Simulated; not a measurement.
MgSe (wurtzite, space group No. 186) at seven volumes, the unnamed program at the PBEsol level (PAW), shape and atoms relaxed at each. One row is withheld.

| V (Å³/atom) | P (GPa) | gap on the k-mesh (eV) |
|---|---|---|
| 23.802 | 5.40 | 2.88 |
| 24.586 | 3.32 | 2.76 |
| 25.371 | ? | ? |
| 26.156 | 0.00 | 2.52 |
| 26.940 | -1.32 | 2.40 |
| 27.725 | -2.46 | 2.28 |
| 28.510 | -3.43 | 2.18 |

Fit the shown pressures and predict the withheld one.

P = (3/2)B₀(x^(7/2) − x^(5/2))[1 + (3/4)(B′ − 4)(x − 1)] with x = (V₀/V)^(2/3). Least squares on the six rows gives V₀ = 26.155 Å³/atom, B₀ = 47.4 GPa, B′ = 4.03. At V = 25.371, x = 1.0205 and P = 1.53 GPa. The run itself gave 1.54 GPa.

Do the same for the gap.

A parabola in y = ln(V/V₀) gives E_g = 2.52 + (-3.9)y + (-1)y² eV; at y = -0.0304 that is 2.64 eV. The run gave 2.65 eV.

Space group P6_3mc (wurtzite). The first step of the workflow began from a Materials Project structure, measured or hypothetical; the Crystallography Open Database copy checked does not list it. COD files the formula under space group No. 225, so this cell is another polymorph or a model. Its standing as an ambient phase is unchecked. The PBEsol relaxation kept the symmetry of its start; its stability against distortions is not shown here. Scalar-relativistic: spin–orbit coupling is off unless named, which matters more the heavier the elements.

Potentials: the later of the program's two PAW sets.
